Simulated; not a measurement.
# Calculated with an electronic-structure code: LaMg, settings compared

Run with:

```bash
dft run input.yaml --threads 1 --pin off --max-ram 2560MiB --backend cpu --events-out ev --progress --plain --runs-dir out
```

The input file (plane waves):

```yaml
crystal:
  lattice:
    - [3.889409, 0.0, 0.0]
    - [0.0, 3.889409, 0.0]
    - [0.0, 0.0, 3.889409]
  atoms:
    - { symbol: Mg, position: [0.0, 0.0, 0.0] }
    - { symbol: La, position: [0.5, 0.5, 0.5] }
  symmetry: { tolerance: 0.0003 }
kpoints:
  mp_grid: { grid: [5, 5, 5], shift: [0, 0, 0] }
magnetization:
  spin_polarized: false
scf:
  occupations: { method: fermi_dirac }
hamiltonian:
  pseudopotentials: { kind: paw }
  xc: r2scan
basis:
  ecutwfc: 500
output:
  forces: true
  stress: true
  eigenvalues: true
relax:
  max_steps: 40
  cell: {}
```

Origin of the cell: a known structure type with other elements, at an estimated volume, so it need not be a known compound.

The smearing width isn't typed, so it takes its default of 0.1 eV.

Output of this run (shortened):

```
Pseudopotentials: kind: paw
Pseudopotential: Mg, paw, valence charge 10, recommended cutoff 500 eV (meta_gga), Mg.paw
Pseudopotential: La, paw, valence charge 11, recommended cutoff 500 eV (meta_gga), La.paw
Functional definition: r2SCAN
  exchange = r2scan_x(k0 = k0, k1 = k1, a1 = a1)
  correlation = r2scan_c
Crystal: 2 atoms, lattice volume = 58.837 Å³
Basis set: ecut = 500 eV, 1503 PW (Γ), exchange–correlation on 120×120×120 points (64 copies of the dense FFT grid, shifted against one another)
Bands: 15, of which v1, the nominal top of the filled ones, is band 11 counted from 1 (10 counted from 0)
Symmetry: 48 space group operations
Space group: Pm-3m (ITA 221), of the structure as read, at distance tolerance 1.2e-3 Å
[… 7 lines left out …]
Initial density: superposition of atomic densities (neutral atoms: chi_scale 0, normalization atom), corrected by the library's trained network
Functional: x = r2scan, c = r2scan; τ floored in thin density (d = 2e-4 eV/Å³)
SCF iter   1: F=—  HF=-8191.283411 eV  Δρ=7.74e-3  dr2=4.04e-2  dr2_τ=2.50e-3
SCF iter   2: F=—  HF=-8191.351494 eV  Δρ=4.32e-3  dr2=1.68e-2  dr2_τ=2.63e-4
SCF iter   3: F=—  HF=-8191.350713 eV  Δρ=1.12e-3  dr2=1.41e-3  dr2_τ=3.21e-5
SCF iter   4: F=—  HF=-8191.351088 eV  Δρ=3.67e-4  dr2=1.51e-4  dr2_τ=1.40e-6
SCF iter   5: F=—  HF=-8191.351126 eV  Δρ=8.60e-5  dr2=7.39e-6  dr2_τ=7.69e-8
SCF iter   6: F=—  HF=-8191.351127 eV  Δρ=2.67e-5  dr2=9.26e-7  dr2_τ=1.17e-8
SCF iter   7: F=-8191.351127 eV  HF=-8191.351127 eV  Δρ=9.91e-6  dr2=7.14e-8  dr2_τ=7.50e-10
relax step   1: F+E_penalty+E_count = -8191.351127 eV  Δ(F+E_penalty+E_count) = +0.000e0 eV  max|allowed force component| = 0.0 eV/Å  Δτ_max = 0.0000 Å  P = +2.501 GPa  Ω = 58.837 Å³  (7 SCF […]
relax step   2: F+E_penalty+E_count = -8191.379965 eV  Δ(F+E_penalty+E_count) = -2.884e-2 eV  max|allowed force component| = 0.0 eV/Å  Δτ_max = 0.0000 Å  P = +0.212 GPa  Ω = 62.452 Å³  energy […]
relax step   3: F+E_penalty+E_count = -8191.380153 eV  Δ(F+E_penalty+E_count) = -1.874e-4 eV  max|allowed force component| = 0.0 eV/Å  Δτ_max = 0.0000 Å  P = +0.015 GPa  Ω = 62.809 Å³  energy […]
relax step   4: F+E_penalty+E_count = -8191.380873 eV  Δ(F+E_penalty+E_count) = -7.204e-4 eV  max|allowed force component| = 0.0 eV/Å  Δτ_max = 0.0000 Å  P = +0.013 GPa  Ω = 62.809 Å³  stress off target by 1.31e-2 GPa […]
SCF 4 converged in 6 iterations: F = -8191.380873 eV  dr2 = 1.76e-12
basis re-selected at this cell: Δ(F+E_penalty+E_count) = -7.204e-4 eV, ΔP = -0.002 GPa vs the last step (what re-selecting the basis moved, of the pressure what is left beyond the Pulay corre […]
SCF converged after 6 iterations
Free energy (F): -8191.380873 eV
Harris-Foulkes:  -8191.380873 eV  (|F-HF|=1.82e-12)
Internal energy: -8191.316542 eV  (E = F + TS)
E sigma→0 (E₀):  -8191.348707 eV
Entropy (-TS):   -0.064332 eV (-32.166 meV/atom)
Fermi energy:    8.371755 eV
--- Per-component energies (eV) ---
  E_band       = -421.281226
  E_kinetic    = 265.284841
  E_local      = -2015.630261  (includes V_loc(G=0)·N_el)
  E_nonlocal   = 189.018336
  E_hartree    = 715.985053
  E_xc         = -157.658127
  E_vxc        = -197.502850  (∫ρ·V_xc dr)
  E_paw        = -5733.066866  (= ΣΔE_a)
  E_vpaw       = -105.102503  (= ΣTr[D̂ρ^β])
  E_aug_tail   = -0.000001  (compensation charges beyond the density's cutoff)
  E_vtau       = 10.681075  (kinetic-family band-sum trace: ∫τ·v_τ [+ j·A + Jᵃ·Aᵃ] dr)
  E_ewald      = -1455.291821
  E_core_change = 0.042304  (= ΣΔE_core)
  E_smearing   = -0.064332  (= −TS)
  Σ components = -8191.380873   (vs F -8191.380873, Δ=0.00e0)
--- Forces (eV/Å), atoms counted from 1 ---
  atom   1  Mg     0.000000    -0.000000     0.000000
  atom   2  La    -0.000000    -0.000000    -0.000000
  max |Σ_I F_I| component: 0.0 eV/Å
--- Stress (GPa, compression-positive) ---
        0.013146       0.000000       0.000000
        0.000000       0.013146       0.000000
        0.000000       0.000000       0.013146
  P = ⅓ Tr σ = 0.0131 GPa (0.131 kbar)
--- Relaxed structure (3 steps of the walk, 3 accepted, 1 SCFs on fresh bases) ---
  F+E_penalty+E_count = -8191.380873 eV   max|allowed force component| = 0.0 eV/Å   (the final SCF, on the basis selected at the relaxed cell)
  cell:  # Å, volume = 62.8090 Å³
    - [3.975032, 0.0, 0.0]
    - [0.0, 3.975032, 0.0]
    - [0.0, 0.0, 3.975032]
  atoms:
    - { symbol: Mg, position: [0.0, 0.0, 0.0] }
    - { symbol: La, position: [0.500000, 0.500000, 0.500000] }
```

The same input was run again with these changes:

1. `basis.ecutrho_ratio` default → 9
2. `scf.occupations.method` fermi_dirac → tetrahedron
3. `scf.lower_state_search` default → standard; `magnetization` { spin_polarized: false } → { spin_polarized: true } (starts: flip); typed moments: none
4. `kpoints.mp_grid.grid` [5, 5, 5] → [6, 6, 6]

```json
{"run": "base", "end": "converged", "SCF iterations": "23", "volume (Å³/atom)": "31.40", "max force component (eV/Å)": "0.000", "gap on mesh (eV)": "none", "moment (μB)": "–", "ΔE(σ→0) (meV/atom)": "0"}
{"run": "1", "end": "converged", "SCF iterations": "23", "volume (Å³/atom)": "31.40", "max force component (eV/Å)": "0.000", "gap on mesh (eV)": "none", "moment (μB)": "–", "ΔE(σ→0) (meV/atom)": "-0.02"}
{"run": "2", "end": "converged", "SCF iterations": "33", "volume (Å³/atom)": "31.36", "max force component (eV/Å)": "0.000", "gap on mesh (eV)": "none", "moment (μB)": "–", "ΔE(σ→0) (meV/atom)": "2.73"}
{"run": "3", "end": "converged", "SCF iterations": "36", "volume (Å³/atom)": "31.40", "max force component (eV/Å)": "0.000", "gap on mesh (eV)": "none", "moment (μB)": "0.00", "ΔE(σ→0) (meV/atom)": "0.00"}
{"run": "4", "end": "converged", "SCF iterations": "23", "volume (Å³/atom)": "31.70", "max force component (eV/Å)": "0.000", "gap on mesh (eV)": "none", "moment (μB)": "–", "ΔE(σ→0) (meV/atom)": "9.64"}
```

Energies are compared only where functional, datasets, charge and starting cell are the same.

Caveats of the base run: no moments, though an odd count or open d shells may carry them; no spin-orbit coupling, though heavy elements are present; the k mesh is coarse if the cell is a metal; the relaxation held the start's symmetry, so the end may be a saddle point.

Run 2: forces and stress under tetrahedra may miss the slope of the energy.
Run 3: spin is on but no moment was typed; the end state was compared with a single point and may differ.

The base run took 12 s of wall time on 1 CPU thread(s) of a shared host, from the program's own first density.
